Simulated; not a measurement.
A starting guess for Si₂W:

```yaml
crystal:
  lattice:
    - [4.19194, 0.00000, 0.00000]
    - [-2.09597, 3.63033, 0.00000]
    - [0.00000, 0.00000, 4.53887]
  atoms:
    - { symbol: W, position: [0.00000, 0.00000, 0.00000] }
    - { symbol: Si, position: [0.33333, 0.66667, 0.50000] }
    - { symbol: Si, position: [0.66667, 0.33333, 0.50000] }
```

Q: What pressure does plane-wave PAW PBE find here?

A: -22.1 GPa.

Q: Cell and atoms are relaxed under the start's symmetry. What changes?

A: The volume shrinks by 38.7 % and the energy changes by -1708 meV/atom; space group P6/mmm. Structure at the end of this first relaxation, on a coarse k-mesh:
```yaml
crystal:
  lattice:
    - [4.33082, 0.00000, 0.00000]
    - [-2.16541, 3.75060, 0.00000]
    - [0.00000, 0.00000, 2.60792]
  atoms:
    - { symbol: W, position: [0.00000, 0.00000, 0.00000] }
    - { symbol: Si, position: [0.33333, 0.66667, 0.50000] }
    - { symbol: Si, position: [0.66667, 0.33333, 0.50000] }
```

A made-up cell: these elements were put on the sites of a structure type; neither database checked (COD, Materials Project) lists it. It is not the phase usual at ambient conditions (space group No. 139). Symmetry was held in the PBE relaxation; its stability against distortions is not shown here. No spin polarisation was allowed. Scalar-relativistic: spin–orbit coupling is off unless named, which matters more the heavier the elements.

Potentials: the later of the program's two PAW sets.
